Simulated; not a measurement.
Input file for the program:

Input:
```yaml
crystal:
  lattice:
    - [3.9467912736, 0.0, 0.0]
    - [0.0, 3.9467912736, 0.0]
    - [0.0, 0.0, 5.4675778787]
  atoms:
    - { symbol: Mn, position: [0.0, 0.0, 0.0], spin: 4.5 }
    - { symbol: S, position: [0.0, 0.5, 0.25], spin: 0.0 }
    - { symbol: Mn, position: [0.5, 0.5, 0.5], spin: -4.5 }
    - { symbol: S, position: [0.5, 0.0, 0.75], spin: 0.0 }
kpoints:
  mp_grid: { grid: [7, 7, 5] }
  band_path:
    path:
      - [[0.0, 0.0, 0.0], [0.0, 0.5, 0.0], [0.5, 0.5, 0.0], [0.0, 0.0, 0.0], [0.0, 0.0, 0.5], [0.0, 0.5, 0.5], [0.5, 0.5, 0.5], [0.0, 0.0, 0.5]]  # Γ-X-M-Γ-Z-R-A-Z
      - [[0.0, 0.5, 0.0], [0.0, 0.5, 0.5]]  # X-R
      - [[0.5, 0.5, 0.0], [0.5, 0.5, 0.5]]  # M-A
      - [VBM, CBM]
    npoints: 12
hamiltonian:
  xc: r2scan
  pseudopotentials: { kind: paw }
magnetization: { spin_polarized: true }
scf:
  n_extra_bands: 13
  convergence: { dr2_threshold: 0.0000000001 }
  occupations: { method: gaussian, width: 0.02 }
checkpoint: { write: static.run }
output:
  forces: true
  stress: true
  eigenvalues: true
  cutoff_correction: 700 eV
  dos:
    e_range: [-15.0, 12.0]
    de: 0.05
    nscf_kmesh: { grid: [11, 11, 8] }
    projected: { site_lists: { cell: [Mn, S] } }
```

Output (shortened):

```
Pseudopotential: Mn, paw, valence charge 15
Pseudopotential: S, paw, valence charge 6
Functional definition: r2SCAN
Crystal: 4 atoms, lattice volume = 85.169 Å³
Basis set: ecut = 500 eV, 2147 PW (Γ), exchange–correlation on 120×120×160 points (64 copies of the dense FFT grid, shifted against one another)
Bands: 34, of which v1, the nominal top of the filled ones, is band 21 counted from 1 (20 counted from 0)
Symmetry: 8 space group operations
Space group: P-4m2 (ITA 115), of the structure as read, at distance tolerance 4.4e-5 Å
k-points: 30 of 245 (time reversal used)
Starting moments: Σ|m| = 9 μB on 2 of 4 sites
Starting magnetic order: antiferromagnet; a translation exchanges its spin sublattices: spin-degenerate at every k-point
spin-down is spin-up translated by (0.5, 0.5, 0.5) …
SCF iter   1: F=—  HF=-9623.708816 eV  |F-HF|=—  |Δ(HF+E_count)|=         —  Δρ=4.36e-2 (↑4.36e-2 ↓4.36e-2)  dr2=3.93e0  dr2_τ=1.30e-2  dr2_m=4.51e-1  M=0.000 μB ∫|m|=9.223 μB  β_m=0.30  ethr=3.10e-3  ⟨swp⟩=5.7  Hψ=4257  notcnv=0  defer=1
Mixer restart at iter 1: flushing history
preconditioner: auto → Resta (q_TF=auto, 2.425 Å⁻¹)
spin=Collinear: Resta preconditioning applied to the charge; magnetization (m = ρ↑ − ρ↓) channel mixes plain (no charge-response kernel on spin).
SCF iter   2: F=—  HF=-9623.762763 eV  |F-HF|=—  |Δ(HF+E_count)|=   5.39e-2  Δρ=2.18e-2 (↑2.18e-2 ↓2.18e-2)  dr2=1.15e0  dr2_τ=1.52e-2  dr2_m=1.22e-1  M=0.000 μB ∫|m|=9.245 μB  β_m=0.30  ethr=3.10e-3  ⟨swp⟩=2.2  Hψ=1791  notcnv=0  defer=220  κ⁻¹=1.0e0(r=1)
SCF iter   3: F=—  HF=-9624.081635 eV  |F-HF|=—  |Δ(HF+E_count)|=   3.19e-1  Δρ=7.57e-3 (↑7.57e-3 ↓7.57e-3)  dr2=1.98e-1  dr2_τ=1.82e-3  dr2_m=5.62e-3  M=0.000 μB ∫|m|=9.244 μB  β_m=0.30  ethr=2.74e-3  ⟨swp⟩=2.9  Hψ=1725  notcnv=0  defer=221  κ⁻¹=1.6e-2(r=2)
SCF iter   4: F=—  HF=-9624.101842 eV  |F-HF|=—  |Δ(HF+E_count)|=         —  Δρ=3.75e-3 (↑3.75e-3 ↓3.75e-3)  dr2=4.18e-2  dr2_τ=2.63e-4  dr2_m=2.37e-3  M=0.000 μB ∫|m|=9.258 μB  β_m=0.30  ethr=4.71e-4  ⟨swp⟩=3.2  Hψ=1781  notcnv=0  defer=212
Mixer restart at iter 4: flushing history
SCF iter   5: F=—  HF=-9624.103039 eV  |F-HF|=—  |Δ(HF+E_count)|=   1.20e-3  Δρ=2.81e-3 (↑2.81e-3 ↓2.81e-3)  dr2=2.71e-2  dr2_τ=1.51e-4  dr2_m=1.19e-3  M=0.000 μB ∫|m|=9.262 μB  β_m=0.30  ethr=9.96e-5  ⟨swp⟩=2.0  Hψ=1198  notcnv=0  defer=212  κ⁻¹=1.0e0(r=1)
SCF iter   6: F=—  HF=-9624.106406 eV  |F-HF|=—  |Δ(HF+E_count)|=   3.37e-3  Δρ=5.38e-4 (↑5.38e-4 ↓5.38e-4)  dr2=8.29e-4  dr2_τ=1.72e-5  dr2_m=2.54e-5  M=0.000 μB ∫|m|=9.276 μB  β_m=0.30  ethr=6.45e-5  ⟨swp⟩=2.0  Hψ=1528  notcnv=0  defer=212  κ⁻¹=6.1e-3(r=2)
SCF iter   7: F=—  HF=-9624.106417 eV  |F-HF|=—  |Δ(HF+E_count)|=   1.05e-5  Δρ=4.11e-4 (↑4.11e-4 ↓4.11e-4)  dr2=2.92e-4  dr2_τ=8.26e-6  dr2_m=1.30e-5  M=0.000 μB ∫|m|=9.277 μB  β_m=0.30  ethr=1.97e-6  ⟨swp⟩=2.5  Hψ=1577  notcnv=0  defer=212  κ⁻¹=6.9e-4(r=3)
SCF iter   8: F=—  HF=-9624.106635 eV  |F-HF|=—  |Δ(HF+E_count)|=   2.18e-4  Δρ=1.91e-4 (↑1.91e-4 ↓1.91e-4)  dr2=7.15e-5  dr2_τ=2.07e-6  dr2_m=2.60e-6  M=0.000 μB ∫|m|=9.277 μB  β_m=0.30  ethr=6.96e-7  ⟨swp⟩=2.1  Hψ=1539  notcnv=0  defer=212  κ⁻¹=3.8e-4(r=4)
SCF iter  17: F=-9624.106732 eV  HF=-9624.106732 eV  |F-HF|=5.46e-12  |Δ(HF+E_count)|=  1.82e-11  Δρ=8.98e-8 (↑8.98e-8 ↓8.98e-8)  dr2=1.87e-11  dr2_τ=2.72e-13  dr2_m=1.37e-12  M=0.000 μB ∫|m|=9.277 μB  ethr=1.00e-12  ⟨swp⟩=8.4  Hψ=5176  notcnv=0
SCF 1 converged in 17 iterations: F = -9624.106732 eV  dr2 = 1.87e-11
Stability not checked (another_mixer)
NSCF: frozen V_eff on 40 k-points
spin-down is spin-up translated by (0.5, 0.5, 0.5) …
NSCF: frozen V_eff on 40 k-points
spin-down is spin-up translated by (0.5, 0.5, 0.5) …
NSCF: frozen V_eff on 40 k-points
spin-down is spin-up translated by (0.5, 0.5, 0.5) …
NSCF: frozen V_eff on 40 k-points
spin-down is spin-up translated by (0.5, 0.5, 0.5) …
NSCF: frozen V_eff on 21 k-points
spin-down is spin-up translated by (0.5, 0.5, 0.5) …
NSCF: frozen V_eff on 5 k-points
spin-down is spin-up translated by (0.5, 0.5, 0.5) …
NSCF: frozen V_eff on 16 k-points
spin-down is spin-up translated by (0.5, 0.5, 0.5) …
NSCF: frozen V_eff on 16 k-points
spin-down is spin-up translated by (0.5, 0.5, 0.5) …
NSCF: frozen V_eff on 11 k-points
spin-down is spin-up translated by (0.5, 0.5, 0.5) …
NSCF: frozen V_eff on 11 k-points
spin-down is spin-up translated by (0.5, 0.5, 0.5) …
NSCF: frozen V_eff on 3 k-points
spin-down is spin-up translated by (0.5, 0.5, 0.5) …
NSCF: frozen V_eff on 124 k-points
spin-down is spin-up translated by (0.5, 0.5, 0.5) …
NSCF: frozen V_eff on 105 k-points
spin-down is spin-up translated by (0.5, 0.5, 0.5) …
SCF converged after 17 iterations
Magnetization: 0.0000 μB (21.0000 up, 21.0000 down)
Absolute magnetization: 9.2787 μB (∫|ρ↑−ρ↓|, with the PAW one-centre terms)
Spin contamination: 4.7759 ħ² per cell (⟨S²⟩ above its minimum at these occupations)
Per-site moments (μB) at R_I (Å): [(4.12722877633744, 0.9902312162515735), (-1.1383809805954006e-16, 0.9902312162515736), (-4.127228776337441, 0.9902312162515736), (-6.508090548109915e-17, 0.9902312162515735)]
Free energy (F): -9624.106732 eV
Harris-Foulkes:  -9624.106732 eV  (|F-HF|=5.46e-12)
Internal energy: -9624.106732 eV  (E = F + TS)
E sigma→0 (E₀):  -9624.106732 eV
Estimated correction to a cutoff of 700 eV: -0.008933 eV
Fermi energy:    7.714445 eV
--- Per-component energies (eV) ---
  E_band       = -743.599632
  E_kinetic    = 812.100338
  E_local      = -5542.583329  (includes V_loc(G=0)·N_el)
  E_nonlocal   = 563.545689
  E_hartree    = 2278.899993
  E_xc         = -398.051826
  E_vxc        = -504.562714  (∫ρ·V_xc dr)
  E_paw        = -3853.630871  (= ΣΔE_a)
  E_vpaw       = -660.472644  (= ΣTr[D̂ρ^β])
  E_aug_tail   = -0.000007  (compensation charges beyond the density's cutoff)
  E_vtau       = 30.572711  (kinetic-family band-sum trace: ∫τ·v_τ [+ j·A + Jᵃ·Aᵃ] dr)
  E_ewald      = -3483.601099
  E_core_change = -0.785620  (= ΣΔE_core)
  E_smearing   =  0.000000  (= −TS)
  E_closure    = 0.000000  (closes the sum)
  Σ components = -9624.106732   (vs F -9624.106732, Δ=0.00e0)
  [band-id]    e_kinetic+e_local+e_nonlocal+2·e_hartree+e_vxc+e_vpaw+e_augmentation_tail+e_vtau = -743.599970   (vs E_band -743.599632, Δ=-3.39e-4)
--- Forces (eV/Å), atoms counted from 1 ---
  atom   1  Mn     0.00000000     0.00000000     0.00000000
  atom   2  S      0.00000000     0.00000000     0.00000000
  atom   3  Mn     0.00000000     0.00000000     0.00000000
  atom   4  S      0.00000000     0.00000000     0.00000000
  max |Σ_I F_I| component: 6.94e-17 eV/Å
--- Stress (GPa, compression-positive) ---
       -0.000290       0.000000       0.000000
        0.000000      -0.000290       0.000000
        0.000000       0.000000      -0.000712
  P = ⅓ Tr σ = -0.0004 GPa (-0.004 kbar)
--- Band table (eV; the first three rows and the last of 60) ---
  k-point 0 ↑: bands = ["-77.7588", "-71.7324", "-45.2664", "-45.2343", "-45.2343", "-39.2469", "-39.2469", "-39.2381", "-6.8482", "-5.8695", "1.8377", "2.7433", "2.7433", "2.9300", "3.9158", "3.9158", "4.2249", "4.5111", "5.9775", "6.5432", "6.5432", …
  k-point 1 ↑: bands = ["-77.7588", "-71.7324", "-45.2664", "-45.2343", "-45.2343", "-39.2469", "-39.2469", "-39.2381", "-6.7636", "-5.9731", "1.9099", "2.7260", "2.7260", "2.8222", "3.9333", "3.9333", "4.2262", "4.4839", "5.9446", "6.5741", "6.5741", …
  k-point 2 ↑: bands = ["-77.7588", "-71.7324", "-45.2664", "-45.2343", "-45.2343", "-39.2469", "-39.2469", "-39.2382", "-6.5346", "-6.2327", "2.1035", "2.5675", "2.6993", "2.6993", "3.9602", "3.9602", "4.2282", "4.4319", "5.9194", "6.6270", "6.6270", …
  k-point 29 ↓: bands = ["-77.7587", "-71.7323", "-45.2660", "-45.2360", "-45.2360", "-39.2499", "-39.2499", "-39.2375", "-5.9274", "-5.9103", "2.2251", "2.3043", "2.7253", "3.0327", "3.4873", "3.5148", "4.2269", "4.5195", "4.8075", "5.0386", "5.2589", …
```

Cost: around 70 core-seconds (rough) on shared cores.

Space group I-4m2. The workflow started from an entry of the Crystallography Open Database (COD); the relaxed space group is not among those it files for this formula. COD files the formula under space group No. 186, 216, 225; this cell is the zinc-blende form (browneite, No. 216), distorted to tetragonal by relaxation in its antiferromagnetic order. Whether it is the stable phase at ambient conditions was not checked. The cell was relaxed with r²SCAN under the symmetry of its start, as lowered by the spin order; its stability against distortions is not shown here. Spin order of the final state: antiferromagnetic, chosen from 3 collinear starts compared on coarse meshes (ties went to the first, and starts can fall back to one state), not a proven ground state. Other orbital occupations within this spin state were not tried. No Hubbard U is applied. Point labels and valley counts follow the cell and symmetry of the run, lower than the named group.

Potentials: the later of the program's two PAW sets.

The program is a plane-wave DFT code.
